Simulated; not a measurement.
ZrRh3 (I4/mmm), relaxed and computed with several functionals (plane waves, PAW).

```
functional  a (Å)  c (Å)  V (Å³/atom)  ΔH_f (eV/atom)  B₀ by P(V) fit (GPa)
----------  -----  -----  -----------  --------------  --------------------
PBE         3.988  7.858        15.63           -0.56                   204
r²SCAN      3.963  7.800        15.31           -0.60                   221
PBEsol      3.935  7.761        15.02           -0.56                   230
```

Constructed cells (a structure type filled with these elements, in neither database checked): ZrRh3, I4/mmm (Rh on 2b, Rh on 4d, Zr on 2a). All cells were relaxed under the symmetry of their starts (and spin orders); stability against distortions was not tested throughout. Named crystals with no word on spin ran without spin polarisation. Spin–orbit coupling is left out wherever it is not named.

Potentials: the earlier of the program's two PAW sets. The files were generated under PBE; for other functionals the program regenerates the frozen cores, and for LDA and PBEsol the local potential too.

The program is a plane-wave DFT code.

Formation energies count from the lowest solids of the elements computed at the same level, not from gases.
